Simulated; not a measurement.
Input:

Input:
```yaml
crystal:
  lattice:
    - [3.3815929321, 0.0, 0.0]
    - [-1.6907964661, 2.9285453845, 0.0]
    - [0.0, 0.0, 11.7390535455]
  atoms:
    - { symbol: Hf, position: [0.6666666667, 0.3333333333, 0.8996005786] }
    - { symbol: Hf, position: [0.3333333333, 0.6666666667, 0.1003994214] }
    - { symbol: Hf, position: [0.3333333333, 0.6666666667, 0.3996005786] }
    - { symbol: Hf, position: [0.6666666667, 0.3333333333, 0.6003994214] }
    - { symbol: S, position: [0.0, 0.0, 0.75] }
    - { symbol: S, position: [0.0, 0.0, 0.25] }
kpoints:
  mp_grid: { grid: [14, 14, 4] }
  band_path:
    path:
      - [[0.0, 0.0, 0.0], [0.5, 0.0, 0.0], [0.3333333333, 0.3333333333, 0.0], [0.0, 0.0, 0.0], [0.0, 0.0, 0.5], [0.5, 0.0, 0.5], [0.3333333333, 0.3333333333, 0.5], [0.0, 0.0, 0.5]]  # Γ-M-K-Γ-A-L-H-A
      - [[0.5, 0.0, 0.5], [0.5, 0.0, 0.0]]  # L-M
      - [[0.3333333333, 0.3333333333, 0.5], [0.3333333333, 0.3333333333, 0.0]]  # H-K
    npoints: 12
hamiltonian:
  xc: r2scan
  pseudopotentials: { kind: paw }
scf:
  n_extra_bands: 12
  convergence: { dr2_threshold: 0.0000000001 }
  occupations: { method: gaussian, width: 0.05 }
checkpoint: { write: metal.run }
output:
  forces: true
  stress: true
  eigenvalues: true
  cutoff_correction: 700 eV
  dos:
    e_range: [-15.0, 12.0]
    de: 0.05
    nscf_kmesh: { grid: [21, 21, 6] }
    projected: { site_lists: { cell: [Hf, S] } }
```

Output (shortened):

```
Pseudopotential: Hf, paw, valence charge 26
Pseudopotential: S, paw, valence charge 6
Functional definition: r2SCAN
Crystal: 6 atoms, lattice volume = 116.254 Å³
Basis set: ecut = 500 eV, 2935 PW (Γ), exchange–correlation on 100×100×360 points (64 copies of the dense FFT grid, shifted against one another)
Bands: 70, of which v1, the nominal top of the filled ones, is band 58 counted from 1 (57 counted from 0)
Symmetry: 24 space group operations
Space group: P63/mmc (ITA 194), of the structure as read, at distance tolerance 4.9e-5 Å
k-points: 72 of 784
SCF iter   1: F=—  HF=-64750.813477 eV  |F-HF|=—  |Δ(HF+E_count)|=         —  Δρ=9.06e-3  dr2=1.10e-1  dr2_τ=1.14e-1  ethr=1.77e-3  ⟨swp⟩=5.9  Hψ=16682  notcnv=0  defer=19
preconditioner: auto → Kerker (q_TF=auto, 2.727 Å⁻¹)
SCF iter   2: F=—  HF=-64750.899720 eV  |F-HF|=—  |Δ(HF+E_count)|=   8.62e-2  Δρ=5.32e-3  dr2=4.85e-2  dr2_τ=4.23e-3  ethr=9.50e-5  ⟨swp⟩=2.0  Hψ=10426  notcnv=0  defer=446
SCF iter   3: F=—  HF=-64750.898394 eV  |F-HF|=—  |Δ(HF+E_count)|=   1.33e-3  Δρ=4.03e-3  dr2=3.29e-2  dr2_τ=6.99e-4  ethr=4.18e-5  ⟨swp⟩=2.0  Hψ=6610  notcnv=0  defer=446
SCF iter   4: F=—  HF=-64750.899342 eV  |F-HF|=—  |Δ(HF+E_count)|=   9.48e-4  Δρ=9.43e-4  dr2=4.52e-3  dr2_τ=9.20e-5  ethr=2.84e-5  ⟨swp⟩=2.0  Hψ=8036  notcnv=0  defer=446
SCF iter   5: F=—  HF=-64750.898975 eV  |F-HF|=—  |Δ(HF+E_count)|=   3.67e-4  Δρ=3.61e-4  dr2=6.87e-4  dr2_τ=7.22e-6  ethr=3.90e-6  ⟨swp⟩=2.0  Hψ=5424  notcnv=0  defer=446
SCF iter   6: F=—  HF=-64750.898911 eV  |F-HF|=—  |Δ(HF+E_count)|=   6.44e-5  Δρ=9.96e-5  dr2=1.97e-5  dr2_τ=3.79e-7  ethr=5.93e-7  ⟨swp⟩=2.0  Hψ=7584  notcnv=0  defer=446
SCF iter   7: F=—  HF=-64750.898912 eV  |F-HF|=—  |Δ(HF+E_count)|=   1.86e-6  Δρ=3.02e-5  dr2=1.29e-6  dr2_τ=3.14e-8  ethr=1.70e-8  ⟨swp⟩=2.0  Hψ=8449  notcnv=0  defer=446
SCF iter   8: F=—  HF=-64750.898905 eV  |F-HF|=—  |Δ(HF+E_count)|=   7.27e-6  Δρ=8.62e-6  dr2=1.06e-7  dr2_τ=4.30e-9  ethr=1.11e-9  ⟨swp⟩=2.0  Hψ=8699  notcnv=0  defer=446
SCF iter  11: F=-64750.898905 eV  HF=-64750.898905 eV  |F-HF|=7.28e-12  |Δ(HF+E_count)|=  1.46e-11  Δρ=1.24e-7  dr2=1.63e-11  dr2_τ=3.36e-12  ethr=1.00e-12  ⟨swp⟩=9.4  Hψ=23089  notcnv=0
SCF 1 converged in 11 iterations: F = -64750.898905 eV  dr2 = 1.63e-11
NSCF: frozen V_eff on 111 k-points
NSCF: frozen V_eff on 192 k-points
SCF converged after 11 iterations
Free energy (F): -64750.898905 eV
Harris-Foulkes:  -64750.898905 eV  (|F-HF|=7.28e-12)
Internal energy: -64750.896187 eV  (E = F + TS)
E sigma→0 (E₀):  -64750.897546 eV
Entropy (-TS):   -0.002718 eV (-0.453 meV/atom)
Estimated correction to a cutoff of 700 eV: -0.005091 eV
Fermi energy:    18.487888 eV
--- Per-component energies (eV) ---
  E_band       = -6.094439
  E_kinetic    = 1912.209326
  E_local      = -22320.456745  (includes V_loc(G=0)·N_el)
  E_nonlocal   = -4939.694956
  E_hartree    = 10480.620825
  E_xc         = -1319.253196
  E_vxc        = -1364.405550  (∫ρ·V_xc dr)
  E_paw        = -29025.411582  (= ΣΔE_a)
  E_vpaw       = 5679.083091  (= ΣTr[D̂ρ^β])
  E_aug_tail   = -0.000002  (compensation charges beyond the density's cutoff)
  E_vtau       = 65.928689  (kinetic-family band-sum trace: ∫τ·v_τ [+ j·A + Jᵃ·Aᵃ] dr)
  E_ewald      = -19539.976410
  E_core_change = 1.066554  (= ΣΔE_core)
  E_smearing   = -0.002718  (= −TS)
  E_closure    = 0.000000  (closes the sum)
  Σ components = -64750.898905   (vs F -64750.898905, Δ=0.00e0)
  [band-id]    e_kinetic+e_local+e_nonlocal+2·e_hartree+e_vxc+e_vpaw+e_augmentation_tail+e_vtau = -6.094498   (vs E_band -6.094439, Δ=-5.90e-5)
--- Forces (eV/Å), atoms counted from 1 ---
  atom   1  Hf     0.00000000     0.00000000    -0.00048756
  atom   2  Hf     0.00000000     0.00000000     0.00048756
  atom   3  Hf     0.00000000     0.00000000    -0.00048756
  atom   4  Hf     0.00000000     0.00000000     0.00048756
  atom   5  S      0.00000000     0.00000000     0.00000000
  atom   6  S      0.00000000     0.00000000     0.00000000
  max |Σ_I F_I| component: 4.63e-18 eV/Å
--- Stress (GPa, compression-positive) ---
        0.001281       0.000000       0.000000
        0.000000       0.001281       0.000000
        0.000000       0.000000       0.007249
  P = ⅓ Tr σ = 0.0033 GPa (0.033 kbar)
--- Band table (eV; the first three rows and the last of 72) ---
  k-point 0: bands = ["-45.7364", "-45.7333", "-45.6874", "-45.6843", "-14.1202", "-14.0025", "-13.6594", "-13.5888", "-13.5888", "-13.5794", "-13.5794", "-13.5307", "-13.4880", "-13.4880", "-13.4784", "-13.4784", "2.1076", "2.2254", "5.8248", "5.8307", …
  k-point 1: bands = ["-45.7359", "-45.7338", "-45.6869", "-45.6847", "-14.1063", "-14.0246", "-13.6356", "-13.5876", "-13.5876", "-13.5809", "-13.5809", "-13.5462", "-13.4865", "-13.4865", "-13.4797", "-13.4797", "2.1244", "2.2077", "5.8259", "5.8321", …
  k-point 2: bands = ["-45.7349", "-45.7349", "-45.6858", "-45.6858", "-14.0693", "-14.0693", "-13.5871", "-13.5871", "-13.5844", "-13.5844", "-13.5844", "-13.5844", "-13.4830", "-13.4830", "-13.4830", "-13.4830", "2.1656", "2.1656", "5.8293", "5.8293", …
  k-point 71: bands = ["-45.6923", "-45.6923", "-45.6873", "-45.6873", "-13.9546", "-13.9546", "-13.9248", "-13.9248", "-13.8700", "-13.8700", "-13.6879", "-13.6879", "-13.6198", "-13.6198", "-13.5750", "-13.5750", "3.3929", "3.3929", "5.8404", "5.8404", …
```

Cost: around 2.2 core-minutes (rough) on shared cores.

Space group P6_3/mmc. The workflow started from a Materials Project entry (that database holds measured and hypothetical structures alike); the Crystallography Open Database copy checked does not list it. Its standing as an ambient phase is unchecked. Symmetry was held in the r²SCAN relaxation; whether a distortion lowers the energy is not shown. No spin polarisation was allowed. Scalar-relativistic: spin–orbit coupling is off unless named, which matters more the heavier the elements.

Potentials: the later of the program's two PAW sets.

The program is a plane-wave DFT code.
